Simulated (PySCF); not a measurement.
**Data sheet of the cation CH2F+ (SMILES [CH2+]F, charge +1, singlet)**

```
quantity                         value                        level  conditions
--------------------------  ----------  ---------------------------  ----------
highest occupied level       -21.45 eV  CAM-B3LYP/def2-TZVPD, PySCF         [1]
highest occupied level       -21.67 eV     M06-2X/def2-TZVPD, PySCF         [2]
highest occupied level       -18.01 eV        PBE/def2-TZVPD, PySCF         [2]
highest occupied level       -19.91 eV       PBE0/def2-TZVPD, PySCF         [1]
highest occupied level       -22.40 eV      ωB97X/def2-TZVPD, PySCF         [2]
mean static polarisability  10.5 bohr³  CAM-B3LYP/def2-TZVPD, PySCF         [1]
mean static polarisability  10.4 bohr³     M06-2X/def2-TZVPD, PySCF         [2]
mean static polarisability  10.8 bohr³        PBE/def2-TZVPD, PySCF         [2]
mean static polarisability  10.5 bohr³       PBE0/def2-TZVPD, PySCF         [1]
mean static polarisability  10.5 bohr³      ωB97X/def2-TZVPD, PySCF         [2]
orbital gap                   10.89 eV  CAM-B3LYP/def2-TZVPD, PySCF         [1]
orbital gap                   11.25 eV     M06-2X/def2-TZVPD, PySCF         [2]
orbital gap                    4.79 eV        PBE/def2-TZVPD, PySCF         [2]
orbital gap                    8.03 eV       PBE0/def2-TZVPD, PySCF         [1]
orbital gap                   13.24 eV      ωB97X/def2-TZVPD, PySCF         [2]
```

[1] gas phase, geometry B3LYP-D3(BJ)/def2-TZVPD. [2] gas phase, geometry PBE0-D3(BJ)/def2-TZVPD.

Read each number with its level of theory.
